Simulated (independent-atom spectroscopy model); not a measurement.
Simulated ion backscattering from a thin film (Rutherford cross sections with L'Ecuyer screening, mean atomic weights, no energy loss or resonances); ideal resolution, and atoms about as light as the ion give no peak. Conditions: 3 MeV ⁷Li ions, scattering angle 150°.

Question: Which composition gives this spectrum?

```
energy (keV)  relative intensity
         163               0.052
        2491                19.1
        2623               100.0
```

In this model the signal per atom, relative to the largest, is 0.00157 for the peak at 163, 0.574 for the peak at 2491, 1.00 for the peak at 2623.

A. PrBPt₃
B. PrBPt₂
C. Pr₂B₂Pt₃
D. PrBPt₄

Answer: A. Assignments: 163 B, 2491 Pr, 2623 Pt. Intensity over signal per atom gives B 0.052/0.00157 ≈ 33, Pr 19.1/0.574 ≈ 33, Pt 100.0/1.00 ≈ 100, in the ratio 1 : 1 : 3.
